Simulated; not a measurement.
Data:

ZnO:
```
ZnO
1.0
    3.27935     0.00000     0.00000
   -1.63968     2.84000     0.00000
    0.00000     0.00000     5.29369
Zn O
2 2
Direct
  0.66667   0.33333   0.00213
  0.33333   0.66667   0.50213
  0.66667   0.33333   0.62307
  0.33333   0.66667   0.12307
```

This is the PBE-relaxed structure.

Q: All from plane-wave PAW PBE, unless another level is named. Predict the Born charges (a third of the trace).

A: Zn +2.15, O -2.15 e.

Q: Give the Bader charges.

A: Zn +1.21, O -1.21 e.

Q: What about the electronic dielectric constant ε∞ (DFPT)?

A: 5.21 (xx = yy), 5.28 (zz).

Q: What about the largest static χ(2) component?

A: 96 pm/V.

Space group P6_3mc (wurtzite). Symmetry was held in the PBE relaxation; phonons on a q-mesh show no instability.

Potentials: the later of the program's two PAW sets.
